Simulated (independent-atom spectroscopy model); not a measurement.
**Rb₄Sn₂Au₇: electron backscattering and penetration**

Material: Rb₄Sn₂Au₇, density 8.378 g/cm³ (from a cell in the Crystallography Open Database). Simulated by single-scattering Monte Carlo in a thick homogeneous target (6000 tracks per energy, so values carry statistical noise): Dirac partial-wave elastic cross sections of free atoms and continuous slowing down by the Joy-Luo formula, without straggling or secondary electrons. Tracks are followed down to 3 % of the beam energy or 100 eV, whichever is larger.

Beam tilt 0° from the normal.

| beam (keV) | backscatter coefficient | mean exit energy / beam energy | depth holding 99 % of tracks (nm) | median deposition depth (nm) | radius holding 90 % of exits (nm) |
| --- | --- | --- | --- | --- | --- |
| 2 | 0.42 | 0.73 | 46 | 13 | 19 |
| 3 | 0.43 | 0.74 | 76 | 21 | 33 |
| 7 | 0.44 | 0.75 | 240 | 69 | 120 |

Run: 0.39 s of CPU time on 1 thread of Intel(R) Xeon(R) Processor @ 2.60GHz (shared host), peak memory 0.87 GiB.
